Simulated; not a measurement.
# TaAl3N4: balancing the decomposition

Theory: DFT PBE, scalar-relativistic, plane waves, PAW. All cells share a 420 eV cutoff and Γ-centred k meshes spaced at most about 0.3 Å⁻¹ (about 0.25 or finer for metals, 2π included). No spin polarisation.

The zero of energy is the elements' standard structures at the same level (N₂ as a molecule); no fitted shifts are applied.

All energies are static (0 K, no zero-point motion). Spin–orbit coupling, which can matter for Ta, is left out.

A trial structure of TaAl3N4 (reached from: Ta and Al ordered on nickel arsenide sites; relaxed: space group P-3m1 (No. 164), a = 2.878 Å, c = 10.275 Å) has a formation energy of -0.974 eV/atom. At its composition the lowest mixture among the elements and 10 reference phases computed alike (others may be missing) consists of these:

```json
{"phase": "AlN (P6_3mc)", "source": "COD", "ΔE_f (eV/atom)": "-1.368"}
{"phase": "TaN (P-62m)", "source": "Materials Project", "ΔE_f (eV/atom)": "-1.164"}
```

Problem. Write the balanced decomposition and find its energy per atom, per formula unit and per mole of formula units.

Solution. Balancing Ta, Al and N gives TaAl3N4 → 3 AlN + TaN. The left side holds 8 atoms, and the products take 6/8 (AlN) and 2/8 (TaN) of them. The mixture therefore lies at 6/8 × (-1.368) + 2/8 × (-1.164) = -1.317 eV/atom. The reaction energy is -1.317 − (-0.974) = -0.343 eV/atom. Times 8 atoms that is -2.744 eV per TaAl3N4, and times 96.485 it is -265 kJ per mole of TaAl3N4. Decomposition is downhill, so the trial structure is unstable against this mixture.
